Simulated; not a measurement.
CsCl-type PaSi

Method: PBEsol, scalar-relativistic; collinear spin; PAW, 420 eV, Γ-centred 10×10×10 mesh, 0.05 eV Gaussian smearing; PAW files: the program's generated set soft_2.

```yaml
crystal:
  lattice:
    - [3.42476, 0.00000, 0.00000]
    - [0.00000, 3.42476, 0.00000]
    - [0.00000, 0.00000, 3.42476]
  atoms:
    - { symbol: Pa, position: [0.00000, 0.00000, 0.00000] }
    - { symbol: Si, position: [0.50000, 0.50000, 0.50000] }
```

This is a trial structure made by placing the elements on a prototype's sites, so it needn't be the stable form.

Magnetic state: weakly polarised, site spin moments Pa 0.05 μB.

The cell has space group Pm-3m (read at 0.01 Å). In it the stress is -0.02, -0.02, -0.02, 0.00, 0.00, 0.00 GPa and the largest force component 0.000 eV/Å. Each change below starts from this cell, without further relaxation. Stress is in GPa, positive in compression, in the order xx, yy, zz, yz, xz, xy; energies are counted from the cell above and are free energies with the smearing's entropy, which match forces and stress in a metal.

Q: What happens when atom 2 (Si) is moved by 0.08 Å along y?

A: The energy changes by 15.8 meV per cell, and the force on it along the shift is -0.394 eV/Å (−F/u = 4.92 eV/Å²). Stress: 0.41, -0.19, 0.41, 0.00, 0.00, 0.00.
```
atom  Fx (eV/Å)      Fy     Fz
 Pa1      0.000   0.394  0.000
 Si2      0.000  -0.394  0.000
```
In a harmonic crystal the energy would rise by −½F·u = ½ × 4.92 × 0.08² eV = 15.7 meV, which matches.

Q: What stress follows from an engineering strain of 1 % in yy, atoms carried along?

A: -1.46, -0.68, -1.46, 0.00, 0.00, 0.00 GPa; the energy changes by 0.8 meV per cell.
The stress across the strain changes more than along it (C12 over C11 with clamped atoms), which a stable cubic crystal can't show: the cell is unstable or the mesh too coarse.
The change of the stress over the strain gives a clamped-atom stiffness of about 67 GPa for this component, a secant value that lies under the elastic constant in tension and over it in compression, by several per cent for each per cent of strain.

No spin–orbit coupling, a notable omission for heavy elements. Site moments are of spin, integrated over atomic spheres.

Run times: 3 timed runs behind this (inputs of 2 atoms) took 5.2 to 10 s of wall time each, on 4 threads (processor not recorded). The program was a development build.
